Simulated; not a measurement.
An input:

Input:
```yaml
crystal:
  lattice:
    - [0.0, 2.7277946062, 2.7277946062]
    - [2.7277946062, 0.0, 2.7277946062]
    - [2.7277946062, 2.7277946062, 0.0]
  atoms:
    - { symbol: Ca, position: [0.0, 0.0, 0.0] }
kpoints:
  mp_grid: { grid: [13, 13, 13] }
basis: { xc_grid: 2 }
hamiltonian:
  xc: pbesol
  pseudopotentials: { paw: { folder: ./paw }, kind: paw }
scf:
  occupations: { method: gaussian, width: 0.1 }
relax:
  f_tol: 0.002
  max_steps: 60
  cell: { stress_tol: 0.004 }
output: { eigenvalues: true }
```

**Question.** How many symmetry operations and irreducible k-points will the run report?

**Answer.** 48 operations, 84 of 2197 k-points.

**Question.** With a cutoff of 420 eV, how many plane waves at Γ?

**Answer.** 821.

It took around 13 core-seconds (rough) on shared server cores.

Space group Fm-3m (fcc (Cu type)). The PBEsol relaxation kept the symmetry of its start.

Potentials: the earlier of the program's two PAW sets. The files were generated under PBE; for other functionals the program regenerates the frozen cores, and for LDA and PBEsol the local potential too.

The program is a plane-wave DFT code.
